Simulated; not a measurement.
A generated cell, not matched to a known phase here, of CsP(HO₂)₂: R-3m, hexagonal axes (No. 166), hR8; a = 4.251 Å, b = 4.251 Å, c = 17.140 Å, α = 90.00°, β = 90.00°, γ = 120.00°; Cs 3a (0.000, 0.000, 0.000); H 6c (0.000, 0.000, 0.326); O 6c (0.000, 0.000, 0.269); O 6c (0.000, 0.000, 0.127); P 3b (0.000, 0.000, 0.500). Calculation: r2SCAN (plane waves to 500 eV, PAW, scalar-relativistic). Element references, the lowest calculated here: P (Cmce), H (Pa-3, a generated molecular cell), Cs (Im-3m), O (C2/m, ferromagnetic, forced by one molecule a cell; α-O2 is antiferromagnetic); gases are represented by their molecular solids.

### Question
What formation energy of this R-3m form of CsP(HO2)2 from the elements does r2SCAN give?

### Answer
0.37 eV/atom.

This is the composition of caesium dihydrogen phosphate, CsH2PO4, whose known phases are built of PO4 tetrahedra and lie far lower in energy. This hypothetical cell has no such tetrahedra, so its positive value says nothing about the stability of the real salt.

Static energies, no anion corrections, no zero-point energy. Values are rounded to 0.01 eV/atom. The R-3m cell is not the ambient phase, and as it was relaxed within its start's symmetry it can be a saddle point. The compounds carry no spin polarisation.
